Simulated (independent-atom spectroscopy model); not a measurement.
Data sheet for RbVO₃ from an independent-atom model

Density 3.566 g/cm³ (from a DFT-relaxed cell); formula mass 184 g/mol; mass fractions Rb 46.4 %, V 27.6 %, O 26.0 %.

**Photon attenuation.** Computed as the mass-weighted sum of elemental attenuation coefficients from the Elam tables.

```csv
hν (keV),μ/ρ (cm²/g),half-value layer (mm),photo (%),coherent (%),incoherent (%)
4.85,229.6,0.00847,99.0,1.0,0.0
8.048,111.5,0.0174,98.5,1.4,0.1
20,32.82,0.0592,98.1,1.6,0.4
50,2.708,0.718,90.3,4.8,5.0
56.2,1.978,0.983,87.9,5.4,6.8
59.54,1.697,1.15,86.4,5.7,7.9
122.1,0.3233,6.01,53.6,8.4,38.1
124,0.3144,6.18,52.6,8.4,39.0
150,0.2296,8.46,40.7,8.1,51.2
511,0.08283,23.5,3.4,2.1,94.4
```

**Photoelectron survey.** Simulated without chemical shifts from Dirac-Slater cross sections, dipole angular factors and TPP-2M paths; analyser transmission is flat. The TPP-2M gap parameter is set to 0, which shortens the paths if the solid is an insulator. Listed are full shells bound by more than 14 eV, with kinetic energy above 150 eV and area above 1 % of the strongest (a doublet is listed only if both partners pass the cuts on binding and kinetic energy, and then whole if its stronger partner passes 1 %); Auger lines and the 2s levels of N, O and F are left out, and shallow levels are bands in real solids.

Conditions: photon energy 1486.7 eV, 54.7° between source and analyser.

```
binding energy (eV)  assignment  relative intensity
               15.3    Rb 4p3/2                 6.6
               16.3    Rb 4p1/2                 3.4
               30.5       Rb 4s                 4.0
               37.2        V 3p                15.6
               66.3        V 3s                 8.3
              112.0    Rb 3d5/2                37.7
              113.0    Rb 3d3/2                25.9
              239.1    Rb 3p3/2                56.6
              248.7    Rb 3p1/2                29.1
              326.7       Rb 3s                23.9
              512.1     V 2p3/2                72.1
              519.8     V 2p1/2                37.0
              532.0        O 1s               100.0
              626.7        V 2s                38.1
```

**Electron-excited X-ray lines.** Simulated for a thin foil from relativistic binary-encounter-Bethe cross sections with tabulated yields, Coster-Kronig feeding and branching; no absorption or detector response. Only a fixed set of main lines is modelled (Kα, Kβ; from Sc Lℓ, Lη, Lα, Lβ1-4,6,15, Lγ1-3; from Gd Mα and Mβ, which are rough), and Siegbahn partners within 80 eV are merged at their weighted mean. Lines under 0.5 % are left out.

Conditions: 100 keV beam, spectrum up to 40 keV.

| energy (keV) | assignment | relative intensity |
| --- | --- | --- |
| 0.446 | V Lℓ | 6.4 |
| 0.454 | V Lη | 2.1 |
| 0.511 | V Lα1,2 | 25.3 |
| 0.518 | V Lβ1 | 8.8 |
| 0.525 | O Kα1,2 | 100.0 |
| 0.590 | V Lβ3,4 | 2.2 |
| 1.482 | Rb Lℓ | 2.7 |
| 1.542 | Rb Lη | 1.0 |
| 1.694 | Rb Lα1,2 | 65.7 |
| 1.752 | Rb Lβ1 | 28.1 |
| 1.823 | Rb Lβ3,4 | 3.9 |
| 4.950 | V Kα1,2 | 60.9 |
| 5.427 | V Kβ1,3 | 8.0 |
| 13.375 | Rb Kα1,2 | 33.1 |
| 14.958 | Rb Kβ1,3 | 5.1 |
| 15.185 | Rb Kβ2 | 0.59 |

**X-ray fluorescence.** Simulated primary fluorescence of a thick homogeneous sample (Sherman equation, xraylib cascade cross sections); no secondary enhancement or detector response. Only a fixed set of main lines is modelled (Kα, Kβ; from Sc Lℓ, Lη, Lα, Lβ1-4,6,15, Lγ1-3; from Gd Mα and Mβ, which are rough), and Siegbahn partners within 80 eV are merged at their weighted mean. Lines under 1 keV or 0.3 % are left out.

Conditions: 30 keV photons, incidence 30°, take-off 60° from the surface.

| energy (keV) | assignment | relative intensity | depth (μm) |
| --- | --- | --- | --- |
| 4.950 | V Kα1,2 | 1.3 | 10 |
| 13.375 | Rb Kα1,2 | 100.0 | 52 |
| 14.958 | Rb Kβ1,3 | 18.5 | 62 |
| 15.185 | Rb Kβ2 | 2.2 | 63 |

The depth is the 1/e sampling depth of each line in this geometry.
